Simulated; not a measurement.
AlBW:
```
AlBW
1.0
    1.59575    -6.95825     0.00000
    1.59575     6.95825     0.00000
    0.00000     0.00000     3.10211
W Al B
2 2 2
Direct
  0.09000   0.91000   0.75000
  0.91000   0.09000   0.25000
  0.69972   0.30028   0.25000
  0.30028   0.69972   0.75000
  0.53431   0.46569   0.25000
  0.46569   0.53431   0.75000
```

Relaxed with PBEsol. Special points in fractions of this cell's reciprocal vectors: Γ (0.000, 0.000, 0.000); Y (-0.500, 0.500, 0.000); C0 (-0.263, 0.737, 0.000); Σ0 (0.263, 0.263, 0.000); Z (0.000, 0.000, 0.500); A0 (0.263, 0.263, 0.500); E0 (-0.263, 0.737, 0.500); T (-0.500, 0.500, 0.500); S (0.000, 0.500, 0.000); R (0.000, 0.500, 0.500).

Question: List the band energies nearest the Fermi level at these points for DFT-PBEsol with spin–orbit coupling with PAW potentials.

Answer: In eV from the Fermi level; about four levels below and three above (degenerate sets whole), none deeper than 8.9 eV; points with the same levels are listed once.

```
k                     below                above
--  -----------------------  -------------------
Γ   -3.19 -3.19 -0.68 -0.68  0.03 0.03 0.32 0.32
Y   -4.31 -4.31 -2.65 -2.65  0.05 0.05 0.18 0.18
C0  -1.80 -1.80 -1.09 -1.09  1.10 1.10 1.32 1.32
Z   -0.12 -0.12 -0.12 -0.12  0.34 0.34 0.34 0.34
A0  -2.20 -2.20 -1.95 -1.95  2.29 2.29 2.35 2.35
T   -0.33 -0.33 -0.33 -0.33  0.19 0.19 0.19 0.19
S   -1.80 -1.80 -1.10 -1.10  1.03 1.03 1.38 1.38
R   -2.05 -2.05 -2.05 -2.05  2.23 2.23 2.23 2.23
```

Space group Cmcm. The workflow started from an entry of the Crystallography Open Database (COD, 293 K). Whether it is the stable phase at ambient conditions was not checked. The PBEsol relaxation kept the symmetry of its start; whether a distortion lowers the energy is not shown. The run is not spin-polarised.

Potentials: the later of the program's two PAW sets.
